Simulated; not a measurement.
MnO:
```yaml
crystal:
  lattice:
    - [3.15813, 0.00000, 0.00000]
    - [0.00000, 4.29104, 0.00000]
    - [0.00000, 0.00000, 6.11270]
  atoms:
    - { symbol: Mn, position: [0.00000, 0.50000, 0.64695] }
    - { symbol: Mn, position: [0.50000, 0.00000, 0.35305] }
    - { symbol: Mn, position: [0.00000, 0.50000, 0.14696] }
    - { symbol: Mn, position: [0.50000, 0.00000, 0.85304] }
    - { symbol: O, position: [0.50000, 0.50000, 0.88783] }
    - { symbol: O, position: [0.00000, 0.00000, 0.11217] }
    - { symbol: O, position: [0.00000, 0.00000, 0.61216] }
    - { symbol: O, position: [0.50000, 0.50000, 0.38784] }
```

Relaxed with PBEsol. The run started spin-polarised and ended antiferromagnetic, the first two Mn opposite to the other two. Independent-particle spectrum on an 8×6×4 k-mesh: no excitons, no local fields, no scissors shift; 0.1 eV broadening; ε₁ of the summed bands alone.

**Question.** Tabulate the dielectric function from PBEsol in a plane-wave PAW code.

**Answer.** 

```csv
E (eV),ε₁ xx,ε₂ xx,ε₁ yy,ε₂ yy,ε₁ zz,ε₂ zz
0.0,9.12,0.00,7.99,0.00,8.78,0.00
0.3,9.21,0.00,8.05,0.00,8.84,0.00
0.6,9.48,0.00,8.26,0.00,9.05,0.00
0.9,10.06,0.01,8.69,0.01,9.50,0.04
1.2,11.39,0.14,9.60,0.06,10.09,0.30
1.5,12.99,4.09,11.79,1.89,11.10,0.69
1.8,9.91,5.30,9.12,6.33,12.00,2.44
2.1,8.84,4.39,7.33,3.90,11.35,4.37
2.4,10.04,2.90,7.52,2.82,11.41,3.95
2.7,14.00,4.89,10.19,4.67,13.73,4.45
3.0,11.37,7.92,7.19,4.29,13.01,9.01
3.3,15.04,13.57,9.97,6.20,15.16,14.08
3.6,-1.09,22.12,7.54,9.58,2.85,25.55
3.9,-4.01,11.18,2.02,12.77,-8.77,15.12
4.2,-4.55,6.28,-1.13,5.59,-6.49,4.69
4.5,-1.54,3.23,1.11,3.72,-1.91,2.38
4.8,-0.29,2.69,1.58,3.05,-0.14,2.44
5.1,0.68,2.29,2.61,2.47,1.06,2.43
5.4,1.68,2.05,3.51,2.55,1.56,2.48
5.7,2.76,2.44,4.50,3.11,2.45,2.90
6.0,2.73,3.41,4.85,3.58,2.33,3.47
6.3,3.17,3.33,5.00,5.39,2.10,3.48
6.6,2.98,4.49,3.72,6.02,2.25,3.43
6.9,1.60,4.25,2.69,6.82,2.40,3.86
7.2,2.00,3.76,1.32,6.12,2.21,4.38
7.5,2.01,4.68,0.66,5.51,1.29,4.33
7.8,0.84,4.52,0.60,5.04,0.96,4.12
8.1,0.72,3.60,0.37,4.91,0.76,3.63
8.4,1.35,3.42,-0.51,4.57,0.92,4.07
8.7,1.27,4.70,-0.42,3.95,0.34,3.69
9.0,-0.61,4.16,-0.99,3.07,-0.23,2.90
9.3,-0.44,2.21,-0.38,2.06,0.47,2.33
9.6,0.67,2.10,0.48,2.29,0.64,2.55
9.9,0.69,2.42,0.29,2.14,0.55,2.35
10.2,0.88,2.37,0.71,1.93,0.83,2.13
10.5,1.10,2.51,1.07,2.16,1.19,2.33
10.8,0.70,2.66,1.14,2.55,1.03,2.71
11.1,0.95,2.44,0.85,2.45,0.87,2.62
11.4,0.80,2.89,1.02,2.67,0.65,2.79
11.7,0.50,2.62,0.79,2.89,0.48,2.45
12.0,0.38,2.62,0.24,2.64,0.48,2.59
```

**Question.** From ε at 1.7 eV (xx: 10.91 + 5.30i), find n, k, the normal reflectivity and the absorption coefficient.

**Answer.** n = 3.39, k = 0.781, R = 32 %, α = 2kE/ħc = 130000 cm⁻¹.

With all bands, ε∞ without local fields is 9.43 (xx), 8.29 (yy), 9.08 (zz). DFPT, with local fields and on a denser 10×8×6 mesh, gives 9.52 (xx), 8.29 (yy), 9.15 (zz).

Space group Pmmn. The workflow started from a Materials Project entry (that database holds measured and hypothetical structures alike); the Crystallography Open Database copy checked does not list it. It is not the phase usual at ambient conditions (space group No. 225). Symmetry was held in the PBEsol relaxation, as lowered by the spin order; of distortions, only those at the zone centre were tested, and one mode there is weakly imaginary (42i cm⁻¹). The final state is antiferromagnetic, chosen from 5 collinear starts compared on coarse meshes (ties went to the first, and starts can fall back to one state), not a proven ground state. No Hubbard U is applied.

Potentials: the later of the program's two PAW sets.
